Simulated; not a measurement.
Relaxed-ion elastic tensor of IrO2 (rutile, P4_2/mnm) in GPa (Voigt order), LDA in a plane-wave PAW code; density 12.08 g/cm³, 10.27 Å³ per atom.

```
354  305  234  0.0  0.0  0.0
305  354  234  0.0  0.0  0.0
234  234  715  0.0  0.0  0.0
0.0  0.0  0.0  114  0.0  0.0
0.0  0.0  0.0  0.0  114  0.0
0.0  0.0  0.0  0.0  0.0  251
```

Task: Is the crystal mechanically stable?

Result: Yes: the smallest eigenvalue of C is 49.3 GPa.

Task: Work out the Voigt, Reuss and Hill averages.

Result: K_V = 330, K_R = 314, K_H = 322; G_V = 139, G_R = 74.1, G_H = 107 GPa.

Task: Give Young's modulus, Poisson's ratio, Pugh's ratio and the universal anisotropy index.

Result: E = 9KG/(3K + G) = 288 GPa; ν = 0.35; K/G = 3.02 (ductile by the Pugh limit of 1.75); A_U = 5G_V/G_R + K_V/K_R − 6 = 4.45.

Task: Estimate the sound speeds and the Debye temperature.

Result: v_l = √((K + 4G/3)/ρ) = 6200 m/s, v_t = √(G/ρ) = 2970 m/s, mean 3340 m/s; Θ = (h/k)(3n/4πV)^(1/3) v_m = 458 K.

Task: How much does each axis shrink under pressure?

Result: Linear compressibilities β_i = Σ_j S_ij (j = 1 to 3): x 1.3, y 1.3, z 0.53 per TPa.

The cell was relaxed with LDA under the symmetry of its start; of distortions, only those at the zone centre were tested. No spin polarisation was allowed. The volume moved by -18 % from the start of the relaxation. As this level gives no gap, shear constants depend on the k-mesh and smearing (Fermi–Dirac, 0.1 eV here). Spin–orbit coupling is left out wherever it is not named.

Potentials: the later of the program's two PAW sets.
